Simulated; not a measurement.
The relaxed structure here is a generated cell of Ru: the first start was made by placing the elements on the sites of a structure type, and the end was not matched to a known phase here, so it may be hypothetical. Known forms of Ru include space group No. 194.

One stationary structure of Ru. Calculation: PBEsol (plane waves to 420 eV, PAW, scalar-relativistic).

```cif
data_Ru2
_chemical_formula_sum 'Ru2'
_space_group_name_H-M_alt 'P 1'
_space_group_IT_number 1
_cell_length_a 4.81295
_cell_length_b 4.81295
_cell_length_c 4.81295
_cell_angle_alpha 32.235
_cell_angle_beta 32.235
_cell_angle_gamma 32.235
loop_
_space_group_symop_operation_xyz
  'x, y, z'
loop_
_atom_site_label
_atom_site_type_symbol
_atom_site_fract_x
_atom_site_fract_y
_atom_site_fract_z
_atom_site_occupancy
Ru1 Ru 0.09146 0.09146 0.09146 1
Ru2 Ru 0.90854 0.90854 0.90854 1
```

Task: Determine the symmetry and give the standard cell with its independent sites.

Result: Space group R-3m, hexagonal axes (No. 166); a = 2.672 Å, b = 2.672 Å, c = 13.677 Å, α = 90.00°, β = 90.00°, γ = 120.00°

| atom | site | symmetry | x | y | z |
|---|---|---|---|---|---|
| Ru | 6c | 3m | 0.0000 | 0.0000 | 0.0915 |

Task: Give the shortest distances between elements (the closest pairs, up to four, under 3.6 Å).

Result: Ru–Ru 2.50 Å.

```json
{
 "volume_per_atom": "14.10 Å³",
 "band_gap": "zero (metallic)",
 "Density of states at the Fermi level": "about 1.5 states/eV/atom (0.05 eV Fermi–Dirac broadening, 20×20×20 k-mesh)"
}
```

No spin polarisation in the result.

The run could not lower the symmetry of its start; a shaken copy of this end point relaxes with PBEsol to P6₃/mmc (No. 194), 0.49 eV/atom lower.
